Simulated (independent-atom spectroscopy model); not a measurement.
Angle-resolved photoemission from 6.2 nm Pt on GaN

Simulated: angle-resolved photoelectron peak ratio of a uniform film on a substrate, with effective attenuation lengths from TPP-2M inelastic mean free paths (nominal band gaps) corrected for elastic scattering by the single-scattering albedo, Dirac-Hartree-Slater cross sections, magic-angle geometry in the dipole approximation. Angles are from the surface normal. Film Pt (20.94 g/cm³) on GaN (6.15 g/cm³), photon energy 9251.7 eV, peaks Pt 3p3/2 (film) and Ga 2s (substrate).

Attenuation lengths: 4.43 nm for the film peak in the film, 5.24 nm for the substrate peak in the film and 9.61 nm in the substrate.

The ratio is R = R∞·[1 − exp(−d/(L_f cos θ))]/exp(−d/(L_s cos θ)), with L_f and L_s the first two lengths and R∞ = 3.226 the ratio of the bulk signals, which holds the third.

```tsv
emission angle (°)	film/substrate ratio
0	7.94
10	8.14
20	8.81
30	10.1
40	12.7
45	14.8
50	18.0
55	23.2
```
